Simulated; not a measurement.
BeSnP2 as one 8-atom ordering (Pmn2_1) on the zincblende lattice at its r2SCAN geometry, run at 2 levels of theory. All values are calculated for a non-magnetic cell, which may be hypothetical.

The PBE+SOC input:
```yaml
crystal:
  lattice:
    - [3.8488779447, 0.0, 0.0]
    - [0.0, 7.6749224576, 0.0]
    - [0.0, 0.0, 5.408994623]
  atoms:
    - { symbol: Be, position: [0.0, 0.6048735158, -0.0112611746] }
    - { symbol: P, position: [0.5, 0.592124545, 0.7853596642] }
    - { symbol: Be, position: [0.5, 0.3951264842, 0.4887388254] }
    - { symbol: P, position: [0.0, 0.407875455, 0.2853596642] }
    - { symbol: Sn, position: [0.0, 0.1500224079, 0.0137125165] }
    - { symbol: P, position: [0.5, 0.1511125441, 0.712188994] }
    - { symbol: Sn, position: [0.5, 0.8499775921, 0.5137125165] }
    - { symbol: P, position: [0.0, 0.8488874559, 0.212188994] }
kpoints:
  mp_grid: { grid: [6, 4, 6] }
  band_path:
    path:
      - [0.0, 0.0, 0.0]
      - [0.5, 0.0, 0.0]
      - [0.5, 0.5, 0.0]
      - [0.0, 0.5, 0.0]
      - [0.0, 0.0, 0.5]
      - [0.5, 0.0, 0.5]
      - [0.5, 0.5, 0.5]
      - [0.0, 0.5, 0.5]
      - [-0.005208, 0.0, 0.0]
    npoints: 1
hamiltonian:
  xc: pbe
scf:
  occupations: { method: fermi_dirac, width: 0.02 }
  n_extra_bands: 12
magnetization:
  noncollinear: true
  spin_orbit: true
output:
  forces: true
  stress: true
  eigenvalues: true
  write_density: true
  write_potential: true
  elf: true
  volumetric_format: npy
```

Main results, then, where recorded, the levels near the gap in eV from the Fermi energy (columns number the bands from 0), one row a point of the path (Γ, X, S, Y, Z, U, R, T, Γ–X (0.01)):
```
Crystal: 8 atoms, lattice volume = 159.781 Å³
Symmetry: 4 space group operations + 4 with time reversal
Magnetic group: BNS 31.124 (UNI 222)
```
```
Basis set: ecut = 420 eV, 3099 PW (Γ)
k-points: 48 of 144 (time reversal used)
SCF converged after 8 iterations
Free energy (F): -15262.323042 eV
Fermi energy:    7.643554 eV
--- Forces (eV/Å), atoms counted from 1 ---
  atom   1  Be      0.00000      0.02813    -0.00622
  atom   2  P       0.00000    -0.18048      0.14442
  atom   3  Be      0.00000    -0.02813    -0.00622
  atom   4  P       0.00000      0.18048      0.14442
  atom   5  Sn      0.00000    -0.02187      0.02306
  atom   6  P       0.00000      0.18431    -0.16127
  atom   7  Sn      0.00000      0.02187      0.02306
  atom   8  P       0.00000    -0.18431    -0.16127
--- Stress (GPa, compression-positive) ---
        1.111017       0.000000       0.000000
        0.000000       1.249391       0.000000
        0.000000       0.000000       1.260082
  P = ⅓ Tr σ = 1.2068 GPa (12.068 kbar)
```
```tsv
band_44	band_45	band_46	band_47	band_48	band_49	band_50	band_51	band_52	band_53	band_54	band_55	band_56	band_57
-1.639	-1.639	-0.419	-0.419	-0.343	-0.343	-0.302	-0.302	0.299	0.299	0.991	0.991	1.259	1.259
-3.036	-3.036	-3.013	-3.013	-1.596	-1.596	-1.595	-1.595	0.572	0.572	0.613	0.613	0.768	0.768
-3.266	-3.266	-3.258	-3.258	-2.542	-2.542	-2.527	-2.527	1.434	1.434	1.486	1.486	1.749	1.749
-2.351	-2.351	-1.301	-1.301	-1.002	-1.002	-0.430	-0.430	1.450	1.450	1.562	1.562	2.407	2.407
-1.494	-1.494	-1.494	-1.494	-1.405	-1.405	-1.405	-1.405	0.812	0.812	0.812	0.812	1.470	1.470
-1.621	-1.621	-1.574	-1.574	-1.263	-1.263	-1.238	-1.238	0.782	0.782	0.823	0.823	2.970	2.970
-2.839	-2.839	-2.834	-2.834	-1.765	-1.765	-1.759	-1.759	1.996	1.996	2.016	2.016	2.900	2.900
-1.776	-1.776	-1.776	-1.776	-1.639	-1.639	-1.639	-1.639	1.577	1.577	1.577	1.577	2.942	2.942
-1.641	-1.639	-0.422	-0.418	-0.346	-0.343	-0.305	-0.300	0.299	0.299	0.992	0.993	1.260	1.262
```

The PBE+SOC gap is indirect, 0.599 eV (Γ–X (0.01 of the way from Γ) to Γ), below the direct gap of 0.599 eV at Γ–X (0.01 of the way from Γ). Least and direct gap differ so little that the kind isn't settled.

Q: In the first input these blocks are replaced (the band path and keys that only write files left aside):
```yaml
hamiltonian:
  xc: r2scan
scf:
  occupations: { method: fixed }
  n_extra_bands: 6
```
(magnetization left out)
What comes out?

A:
```
Basis set: ecut = 500 eV, 4011 PW (Γ)
k-points: 48 of 144 (time reversal used)
SCF converged after 7 iterations
Free energy (F): -15302.382385 eV
Fermi energy:    7.223485 eV
--- Forces (eV/Å), atoms counted from 1 ---
  atom   1  Be      0.00000      0.00081      0.00057
  atom   2  P       0.00000    -0.00072    -0.00080
  atom   3  Be      0.00000    -0.00081      0.00057
  atom   4  P       0.00000      0.00072    -0.00080
  atom   5  Sn      0.00000    -0.00091    -0.00012
  atom   6  P       0.00000      0.00072      0.00036
  atom   7  Sn      0.00000      0.00091    -0.00012
  atom   8  P       0.00000    -0.00072      0.00036
--- Stress (GPa, compression-positive) ---
        0.008461       0.000000       0.000000
        0.000000      -0.003372       0.000000
        0.000000       0.000000      -0.003334
  P = ⅓ Tr σ = 0.0006 GPa (0.006 kbar)
```
```tsv
band_22	band_23	band_24	band_25	band_26	band_27	band_28
-1.391	-0.082	-0.040	0.000	0.819	1.670	1.811
-2.833	-2.833	-1.332	-1.332	1.136	1.136	1.303
-3.060	-3.060	-2.305	-2.305	2.003	2.003	2.325
-2.117	-1.003	-0.743	-0.118	2.009	2.163	3.062
-1.221	-1.221	-1.147	-1.147	1.389	1.389	2.052
-1.336	-1.336	-0.976	-0.976	1.393	1.393	3.577
-2.638	-2.638	-1.497	-1.497	2.596	2.596	3.524
-1.481	-1.481	-1.385	-1.385	2.187	2.187	3.559
-1.392	-0.082	-0.043	0.000	0.820	1.671	1.813
```
r2SCAN gives a direct gap of 0.82 eV at Γ. The mean stress is close to zero (0.00 GPa).

Totals of different functionals, or with and without spin-orbit coupling, can't be compared.

Only the levels marked +SOC include spin-orbit coupling.

Time and hardware: 5 timed runs behind this (inputs of 8 atoms) needed 19 to 56 s of wall time each (median 35 s), on 2 threads of AMD EPYC 7R13 (Zen 3), plus one NVIDIA H100 GPU for one of the runs. Of these: r2SCAN single point, 19 s on 2 threads; PBE band structure, 20 s on 2 threads; PBE relaxation, 55 s on 2 threads; r2SCAN relaxation, 56 s on 2 threads. Launch command of the longest: `dft run input.yaml --threads 2 --pin off --max-ram 20275MiB --backend cpu --events-out ev --progress --plain --runs-dir out`. Each time covers all that its run computed. The hosts were shared with other jobs. The program was a development build.
